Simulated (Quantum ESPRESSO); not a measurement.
Quadrupole interaction in MgSe (changed cell)

```
MgSe
1.0
    4.26368     0.00000     0.00000
   -2.13184     3.69246     0.00000
    0.00000     0.00000     6.68039
Mg Se
2 2
Direct
  0.66667   0.33333   0.49446
  0.33333   0.66667   0.99446
  0.66667   0.33333   0.88054
  0.33333   0.66667   0.38054
```
The cell was made here from a computed Materials Project entry: strained by -2 % along the unique axis and by +1 % across it, atoms relaxed (PBE without dispersion, pw.x of a modified build of Quantum ESPRESSO, symmetry kept). The parent is MgSe in P6₃mc; whether this form has been observed was not checked. Stability against distortions was not tested.

Computed: field gradients by the PAW reconstruction of the field gradient on a scalar-relativistic PBE ground state (Quantum ESPRESSO, JTH datasets), 20 Ha, k-mesh 6×6×4 through Γ.

```json
[
 {"site": "Mg (atoms 1, 2)", "site symmetry": "3m", "Vzz (a.u.)": "under 0.02", "η_Q": "–", "∣C_Q∣ (MHz)": "under 0.94 (²⁵Mg)"},
 {"site": "Se (atoms 3, 4)", "site symmetry": "3m", "Vzz (a.u.)": "-0.143", "η_Q": "0.00", "∣C_Q∣ (MHz)": "–"}
]
```

Quadrupole moments taken as inputs (sizes, barn, from the tables of PySCF and pymatgen): ²⁵Mg 0.199.

Convention: |Vzz| is the largest principal value, η_Q = (Vxx − Vyy)/Vzz, |C_Q| = |eQVzz/h|. Cores are frozen. Se had no test against all-electron runs. The structure is static (0 K, no zero-point motion).
